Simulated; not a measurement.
ZrZn under pressure

All numbers below come from an electronic-structure code, DFT r2SCAN, scalar-relativistic, plane waves, PAW. Run with 500 eV cutoff, 12×12×12 k-mesh, Gaussian smearing of 0.10 eV, no spin polarisation.

Reference structure (relaxed):

```
Zr Zn
1.0
     3.32339    0.00000    0.00000
     0.00000    3.32339    0.00000
     0.00000    0.00000    3.32339
Zr Zn
1 1
Direct
  0.50000 0.50000 0.50000
  0.00000 0.00000 0.00000
```

Cell and atoms are relaxed at each pressure within the symmetry of the start, at zero temperature, so transitions that lower the symmetry aren't seen. The k-mesh given is that at zero pressure and may differ at others. a, b and c are the lengths of the cell vectors above.

```csv
P (GPa),V (Å³/atom),V/V0,a (Å),b (Å),c (Å)
-2,18.68,1.018,3.343,3.343,3.343
0,18.35,1.000,3.323,3.323,3.323
2,18.04,0.983,3.304,3.304,3.304
5,17.63,0.960,3.279,3.279,3.279
10,17.03,0.928,3.241,3.241,3.241
20,16.07,0.875,3.179,3.179,3.179
40,14.70,0.801,3.086,3.086,3.086
```

What bulk modulus and pressure derivative fit these points?

A third-order Birch–Murnaghan fit gives B0 = 115 GPa and B0' = 4.0.

Run times: 7 of the runs behind this (inputs of 2 atoms) needed 22 to 36 s of wall time each (median 28 s), on one thread of Arm Neoverse V2 or Intel Xeon Platinum 8259CL (Skylake/Cascade Lake). Among them: r2SCAN cell relaxation, 36 s. The hosts were shared with other jobs. The program was a development build.
